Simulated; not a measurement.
Given:

Al₂Au:
```xyz
3
Lattice="-1.8078 1.8078 3.8321 1.8078 -1.8078 3.8321 1.8078 1.8078 -3.8321" Properties=species:S:1:pos:R:3 pbc="T T T"
Au     0.0000     0.0000     0.0000
Al     0.0000     0.0000     2.5728
Al     0.0000     0.0000     5.0913
```

This is the PBEsol-relaxed structure.

**Question.** All from the unnamed program at the PBEsol level (PAW), unless another level is named. Give the highest zone-centre frequency.

**Answer.** 12.68 THz.

**Question.** Predict the bulk modulus (Birch–Murnaghan fit).

**Answer.** 101 GPa.

Space group I4/mmm (MoSi2 or CaC2 type). A made-up cell: these elements were put on the sites of a structure type; neither database checked (COD, Materials Project) lists it. COD files the formula under space group No. 225, so this cell is another polymorph or a model. Whether it is the stable phase at ambient conditions was not checked. The PBEsol relaxation kept the symmetry of its start; of distortions, only those at the zone centre were tested. As this level gives no gap, phonon frequencies hold no LO–TO term and depend on the k-mesh and smearing (Fermi–Dirac, 0.1 eV here). Spin–orbit coupling is left out wherever it is not named.

Potentials: the earlier of the program's two PAW sets. The files were generated under PBE; for other functionals the program regenerates the frozen cores, and for LDA and PBEsol the local potential too.
